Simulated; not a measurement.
MgTe:
```
MgTe
1.0
    4.17903     0.00000     0.00000
   -2.08951     3.61914     0.00000
    0.00000     0.00000     6.81447
Mg Te
2 2
Direct
  0.00000   0.00000   0.50000
  0.00000   0.00000   0.00000
  0.33333   0.66667   0.25000
  0.66667   0.33333   0.75000
```

Relaxed with PBEsol. Special points in fractions of this cell's reciprocal vectors: Γ (0.000, 0.000, 0.000); M (0.500, 0.000, 0.000); K (0.333, 0.333, 0.000); A (0.000, 0.000, 0.500); L (0.500, 0.000, 0.500); H (0.333, 0.333, 0.500).

**Question.** List the band energies nearest the valence-band maximum at these points for DFT-PBEsol with spin–orbit coupling with PAW potentials.

**Answer.** In eV from the valence-band maximum; about four levels below and three above (degenerate sets whole), none deeper than 8.9 eV; points with the same levels are listed once.

```csv
k,below,above
Γ,-0.11 -0.11 0.00 0.00,1.71 1.71 2.69 2.69
M,-2.15 -2.15 -0.84 -0.84,1.95 1.95 2.23 2.23
K,-2.46 -2.46 -2.44 -2.44,0.59 0.59 5.47 5.47
A,-0.33 -0.33 -0.33 -0.33,2.75 2.75 2.75 2.75
L,-1.48 -1.48 -1.48 -1.48,1.86 1.86 1.86 1.86
H,-1.07 -1.07 -0.89 -0.89,3.12 3.12 3.13 3.13 3.14 3.14
```

Space group P6_3/mmc (NiAs type). The workflow started from a Materials Project entry (that database holds measured and hypothetical structures alike); the Crystallography Open Database copy checked does not list it. COD files the formula under space group No. 186. Its standing as an ambient phase is unchecked. The cell was relaxed with PBEsol under the symmetry of its start; whether a distortion lowers the energy is not shown.

Potentials: the later of the program's two PAW sets.
